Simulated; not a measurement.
Molecular dynamics on a 1×1×1 supercell (4 atoms) of AgYS2 (ordering on rocksalt), relaxed with r2SCAN. Forces come from PBE in a PAW code: a Nosé-Hoover thermostat at fixed volume, 800 K, steps of 2 fs. Spin polarisation is off, nuclei are classical, and the run is far too short for thermal averages. The structure comes from a prototype and may be hypothetical.

```yaml
crystal:
  lattice:
    - [2.0028867195, 1.1563671866, 6.1723535502]
    - [-2.0028867195, 1.1563671866, 6.1723535502]
    - [0.0, -2.3127343733, 6.1723535502]
  atoms:
    - { symbol: Ag, position: [1.0, 0.0, 0.0] }
    - { symbol: "Y", position: [0.5, 0.5, 0.5] }
    - { symbol: S, position: [0.2468695355, 0.2468695355, 0.2468695355] }
    - { symbol: S, position: [0.7531304645, 0.7531304645, 0.7531304645] }
kpoints:
  mp_grid: { grid: [4, 4, 4] }
hamiltonian:
  xc: pbe
scf:
  occupations: { method: fermi_dirac, width: 0.069 }
md:
  ensemble: nvt_nose_hoover
  temperature: 800
  timestep: 2.0
  n_steps: 30
  initial_velocities: maxwell_boltzmann
  seed: 7709
```

Command: `dft run input.yaml --threads 4 --pin off --max-ram 3686MiB --backend cpu --events-out ev --progress --plain --runs-dir out`.

**Question.** It ran on 4 threads of Arm Neoverse N1, with other jobs on the host. About how long did it take, and what peak of host memory did it reach?

**Answer.** About 54 s, with a peak of 0.44 GiB.

**Question.** How do temperature and energy develop?

**Answer.** The temperature starts at 800 K, is lowest at step 19 (140 K, 38 fs) and ends at 439 K. The thermostat hasn't had time to restore it. The atoms start on their lattice sites with kinetic energy alone, so much of it first passes into potential energy. 

| step | t (fs) | T (K) | free energy F from step 0 (meV/atom) | kinetic energy (meV/atom) | largest force (eV/Å) |
| --- | --- | --- | --- | --- | --- |
| 0 | 0 | 800 | 0.0 | 77.6 | 0.01 |
| 1 | 2 | 797 | 0.3 | 77.2 | 0.11 |
| 2 | 4 | 786 | 1.4 | 76.2 | 0.22 |
| 3 | 6 | 768 | 3.1 | 74.4 | 0.33 |
| 4 | 8 | 743 | 5.6 | 72.0 | 0.44 |
| 5 | 10 | 711 | 8.7 | 68.9 | 0.56 |
| 6 | 12 | 673 | 12.4 | 65.2 | 0.67 |
| 7 | 14 | 629 | 16.6 | 61.0 | 0.79 |
| 8 | 16 | 581 | 21.3 | 56.3 | 0.91 |
| 9 | 18 | 529 | 26.4 | 51.3 | 1.03 |
| 10 | 20 | 476 | 31.7 | 46.1 | 1.15 |
| 11 | 22 | 421 | 37.0 | 40.8 | 1.26 |
| 12 | 24 | 367 | 42.3 | 35.6 | 1.36 |
| 13 | 26 | 316 | 47.4 | 30.6 | 1.45 |
| 14 | 28 | 268 | 52.0 | 26.0 | 1.53 |
| 15 | 30 | 227 | 56.1 | 22.0 | 1.59 |
| 16 | 32 | 192 | 59.6 | 18.7 | 1.64 |
| 17 | 34 | 166 | 62.2 | 16.1 | 1.67 |
| 18 | 36 | 149 | 64.0 | 14.4 | 1.68 |
| 19 | 38 | 140 | 64.9 | 13.6 | 1.67 |
| 20 | 40 | 141 | 64.9 | 13.7 | 1.64 |
| 21 | 42 | 150 | 64.1 | 14.5 | 1.59 |
| 22 | 44 | 167 | 62.6 | 16.2 | 1.54 |
| 23 | 46 | 190 | 60.5 | 18.4 | 1.46 |
| 24 | 48 | 219 | 57.9 | 21.2 | 1.39 |
| 25 | 50 | 252 | 54.9 | 24.4 | 1.30 |
| 26 | 52 | 287 | 51.7 | 27.8 | 1.22 |
| 27 | 54 | 325 | 48.4 | 31.5 | 1.14 |
| 28 | 56 | 363 | 45.1 | 35.2 | 1.07 |
| 29 | 58 | 401 | 41.9 | 38.9 | 1.01 |
| 30 | 60 | 439 | 38.8 | 42.5 | 0.96 |

Positions (Å) and forces (eV/Å) at step 30:
```
Ag   2.092   1.091   6.189    -0.159   0.094   0.021
Y    0.018  -0.016   9.265    -0.685   0.647  -0.171
S   -0.145   0.144   4.583     0.280  -0.438  -0.235
S   -0.203   0.122  13.858     0.564  -0.302   0.386
```
